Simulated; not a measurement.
# Structure relaxation, K

The start is a generated trial cell of K in the AFLOW prototype A_tI8_139_h (as in C). Cell shape, volume and atoms are optimised at zero target pressure with r2SCAN (plane waves to 500 eV, PAW, scalar-relativistic). The first steps use a coarse 7×7×7 k-mesh.

Starting cell:
```
K
1.0
   -4.99454     4.99454     2.86738
    4.99454    -4.99454     2.86738
    4.99454     4.99454    -2.86738
K
4
Direct
  0.17916   0.17916   0.35832
  0.82084   0.17916   0.00000
  0.17916   0.82084   0.00000
  0.82084   0.82084   0.64168
```

### Question
Which atoms feel the largest initial force, and how large is it?

### Answer
0.09 eV/Å, on K1, K2, K3, K4 (atoms numbered as listed).

### Question
Does the structure survive the relaxation? Give the final space group.

### Answer
The space group goes from I4/mmm (No. 139) to Pm-3m (No. 221); the end is simple cubic type, with 1 atom in the primitive cell.

### Question
By how much does the energy per atom fall from start to end?

### Answer
0.37 eV/atom.

### Question
How does the volume change?

### Answer
+11.3 %, from 71.53 to 79.59 Å³/atom.

### Question
What band gap does the relaxed structure have at this level?

### Answer
Zero (metallic).

### Relaxed structure

Space group Pm-3m (No. 221); a = 4.302 Å, b = 4.302 Å, c = 4.302 Å, α = 90.00°, β = 90.00°, γ = 90.00°

| atom | site | symmetry | x | y | z |
|---|---|---|---|---|---|
| K | 1a | m-3m | 0.0000 | 0.0000 | 0.0000 |

Final values are on a 11×11×11 k-mesh of the relaxed cell. No spin polarisation in the result.

The run could not lower the symmetry of its start; a shaken copy of this end point relaxes with r2SCAN to Im-3m (No. 229), 0.11 eV/atom lower.

The relaxed structure here is a generated cell of K: the first start was made by placing the elements on the sites of a structure type, and the end was not matched to a known phase here, so it may be hypothetical. Known forms of K include space group No. 229.
